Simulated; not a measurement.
This run works on a generated trial structure, not on a known crystal.

Input and command of a plane-wave DFT calculation:

```yaml
crystal:
  lattice:
    - [4.1695047433, 0.0, 0.0]
    - [0.0, 4.1695047433, 0.0]
    - [0.0, 0.0, 15.8858813762]
  atoms:
    - { symbol: Nd, position: [0.0, 0.5, 0.6420153776] }
    - { symbol: Nd, position: [0.5, 0.0, 0.3579846224] }
    - { symbol: Te, position: [0.5, 0.5, 0.0] }
    - { symbol: Te, position: [0.0, 0.0, 0.0] }
    - { symbol: Te, position: [0.0, 0.5, 0.2811808935] }
    - { symbol: Te, position: [0.5, 0.0, 0.7188191065] }
    - { symbol: Se, position: [0.5, 0.5, 0.5] }
    - { symbol: Se, position: [0.0, 0.0, 0.5] }
basis:
  ecutwfc: 660
kpoints:
  mp_grid: { grid: [8, 8, 2] }
hamiltonian:
  xc: pbe
  pseudopotentials:
    kind: paw
    paw: { Nd: "pseudopotentials/pbe/nc/lanthanide_3plus/Nd.nc.paw" }
scf:
  occupations: { method: gaussian, width: 0.1 }
output:
  forces: true
  stress: true
  eigenvalues: true
relax:
  adjacent_minimum: "off"
  f_tol: 0.01
  max_steps: 30
  cell: { stress_tol: 0.1, fix: [volume] }
```

```bash
dft run input.yaml --threads 1 --pin off --max-ram 2816MiB --backend cpu --events-out ev --progress --plain --runs-dir out
```

Processor: Arm Neoverse V2, 1 thread, on a host shared with other jobs.

Problem. Estimate time, memory and problem size.

Solution. About 6.5 min, peak memory 1.1 GiB. It solves 71 bands at 30 k points (after reduction by symmetry) with about 10633 plane waves, in 38 SCF iterations over 5 ionic steps.

With its 4f electrons in the core of a norm-conserving potential, the lanthanide is trivalent by construction, without f bands, f moments or other valences.
